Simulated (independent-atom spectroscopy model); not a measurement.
Calculated for a thin film: kinematic factor at the mean atomic weight, Rutherford cross section in the laboratory frame with L'Ecuyer screening, area = atoms × cross section. Energy loss, isotope splitting and nuclear resonances are left out, resolution is ideal, and atoms about as light as the ion give no peak. Conditions: 1.5 MeV ⁴He ions, scattering angle 150°.

Task: Which composition gives this spectrum?

```csv
energy (keV),relative intensity
1185,31.2
1334,100.0
```

In this model the signal per atom, relative to the largest, is 0.312 for the peak at 1185, 1.00 for the peak at 1334.

A. Cu₂Te
B. CuTe
C. CuTe₂
D. Cu₃Te₂

Result: B. Assignments: 1185 Cu, 1334 Te. Intensity over signal per atom gives Cu 31.2/0.312 ≈ 100, Te 100.0/1.00 ≈ 100, in the ratio 1 : 1.
